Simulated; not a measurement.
Ta2GeN in space group P6_3/mmc (No. 194; Ge on 2d, Ta on 4f, N on 2a) under volume change, PBEsol (plane waves, PAW), shape and atoms relaxed at each volume.

```tsv
V (Å³/atom)	E − E(relaxed) (meV/atom)	P (GPa)
12.474	…	…
12.885	40.1	16.56
13.296	9.5	7.58
13.708	0.0	0.00
14.119	…	…
14.530	32.0	-11.78
14.941	68.0	-16.14
```

Fill in the missing entries.


- 12.474, E − E(relaxed) (meV/atom): 95.8
- 12.474, P (GPa): 27.14
- 14.119, E − E(relaxed) (meV/atom): 8.5
- 14.119, P (GPa): -6.40

What does a third-order Birch–Murnaghan fit give for V₀, B₀ and B′?

V₀ = 13.71 Å³/atom, B₀ = 230 GPa, B′ = 4.7.

The start of the workflow was typed in or built on a structure type; neither database checked (COD, Materials Project) lists it. Its standing as an ambient phase is unchecked. The cell was relaxed with PBEsol under the symmetry of its start; whether a distortion lowers the energy is not shown. No spin polarisation was allowed. Spin–orbit coupling is left out wherever it is not named.

Potentials: the earlier of the program's two PAW sets. The files were generated under PBE; for other functionals the program regenerates the frozen cores, and for LDA and PBEsol the local potential too.
